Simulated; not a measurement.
Values for one crystal, relaxed and computed with plane-wave PAW PBEsol; other levels are named.

```yaml
volume_per_atom: 40.58 Å³
electronic_character: metallic (no gap)
Poisson's ratio: 0.29
Young's modulus: 23.2 GPa
Elastic constants (relaxed ions, GPa): C11 = 23.1, C12 = 15.7, C44 = 16.2
mechanical_stability: stable (all eigenvalues of C positive)
hill_bulk_and_shear_moduli: 18.1 and 9.0 GPa
```

**Question.** Which compound is it?
A) Pb, fcc (Cu type)
B) Al, fcc (Cu type)
C) Yb, fcc (Cu type)
D) Ca, fcc (Cu type)

**Answer.** D, Ca, fcc (Cu type)

Space group Fm-3m (fcc (Cu type)). The PBEsol relaxation kept the symmetry of its start. As this level gives no gap, shear constants depend on the k-mesh and smearing (Fermi–Dirac, 0.1 eV here).

Potentials: the earlier of the program's two PAW sets. The files were generated under PBE; for other functionals the program regenerates the frozen cores, and for LDA and PBEsol the local potential too.
